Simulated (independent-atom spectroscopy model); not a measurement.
**Data sheet for CBr₃F from an independent-atom model**

Density 2.801 g/cm³ (from a DFT-relaxed cell); formula mass 271 g/mol; mass fractions C 4.4 %, Br 88.5 %, F 7.0 %.

**Photon attenuation.** Computed as the mass-weighted sum of elemental attenuation coefficients from the Elam tables.

| hν (keV) | μ/ρ (cm²/g) | half-value layer (mm) | photo (%) | coherent (%) | incoherent (%) |
| --- | --- | --- | --- | --- | --- |
| 23.7 | 29.63 | 0.0835 | 97.8 | 1.8 | 0.4 |
| 30 | 15.57 | 0.159 | 96.7 | 2.5 | 0.8 |
| 62.7 | 2.049 | 1.21 | 88.1 | 5.7 | 6.2 |
| 80 | 1.080 | 2.29 | 81.3 | 7.1 | 11.6 |
| 94 | 0.7234 | 3.42 | 75.0 | 8.0 | 17.0 |
| 140.5 | 0.3056 | 8.10 | 53.2 | 9.2 | 37.6 |
| 150 | 0.2718 | 9.10 | 49.1 | 9.2 | 41.7 |
| 200 | 0.1765 | 14.0 | 32.1 | 8.2 | 59.7 |
| 511 | 0.08240 | 30.0 | 4.9 | 2.9 | 92.2 |
| 661.7 | 0.07165 | 34.5 | 3.0 | 2.0 | 95.0 |

**Electron-excited X-ray lines.** Simulated for a thin foil from relativistic binary-encounter-Bethe cross sections with tabulated yields, Coster-Kronig feeding and branching; no absorption or detector response. Only a fixed set of main lines is modelled (Kα, Kβ; from Sc Lℓ, Lη, Lα, Lβ1-4,6,15, Lγ1-3; from Gd Mα and Mβ, which are rough), and Siegbahn partners within 80 eV are merged at their weighted mean. Lines under 0.5 % are left out.

Conditions: 60 keV beam, spectrum up to 20 keV.

| energy (keV) | assignment | relative intensity |
| --- | --- | --- |
| 0.277 | C Kα1,2 | 13.7 |
| 0.677 | F Kα1,2 | 19.8 |
| 1.293 | Br Lℓ | 4.3 |
| 1.339 | Br Lη | 1.6 |
| 1.481 | Br Lα1,2 | 100.0 |
| 1.523 | Br Lβ6 | 0.50 |
| 1.526 | Br Lβ1 | 42.9 |
| 1.598 | Br Lβ3,4 | 5.8 |
| 11.908 | Br Kα1,2 | 46.6 |
| 13.290 | Br Kβ1,3 | 7.1 |
| 13.469 | Br Kβ2 | 0.54 |

**Photoelectron survey.** Peak areas are calculated for a homogeneous solid (computed cross sections, dipole angular factors, TPP-2M paths, tabulated binding energies of the elements, no chemical shifts). The TPP-2M gap parameter is set to 0, which shortens the paths if the solid is an insulator. Listed are full shells bound by more than 14 eV, with kinetic energy above 150 eV and area above 1 % of the strongest (a doublet is listed only if both partners pass the cuts on binding and kinetic energy, and then whole if its stronger partner passes 1 %); Auger lines and the 2s levels of N, O and F are left out, and shallow levels are bands in real solids.

Conditions: photon energy 1253.6 eV, 45° between source and analyser.

Peaks as binding energy (eV) (assignment, relative intensity): 27.0 (Br 4s, 5.6), 69.0 (Br 3d5/2, 70.9), 70.0 (Br 3d3/2, 48.5), 182.0 (Br 3p3/2, 100.0), 189.0 (Br 3p1/2, 51.4), 257.0 (Br 3s, 39.1), 284.2 (C 1s, 9.8), 685.4 (F 1s, 28.2).

**Electron mean free paths.** Calculated: TPP-2M for λ, Dirac partial waves of free atoms for elastic scattering, and the effective attenuation length L = λ(1 − 0.738 ω), ω being the single-scattering albedo. The TPP-2M gap parameter is set to 0, which shortens the paths if the solid is an insulator. Both formulas are extrapolated above 2 keV.

TPP-2M valence count per formula unit: 32; free-electron plasmon energy 16.6 eV.

```
energy (eV)  inelastic λ (nm)  elastic (nm)  transport (nm)  albedo  attenuation length (nm)
        100             0.525         0.721            2.02   0.206                    0.445
        187             0.718         0.988            2.61   0.216                    0.604
        192             0.730          1.00            2.63   0.217                    0.613
        200             0.747          1.02            2.67   0.219                    0.627
        500              1.38          1.61            5.61   0.197                     1.18
        700              1.77          1.93            8.11   0.179                     1.53
       1400              3.02          2.88            19.3   0.135                     2.72
       8000              12.8          8.91             253   0.048                     12.3
```
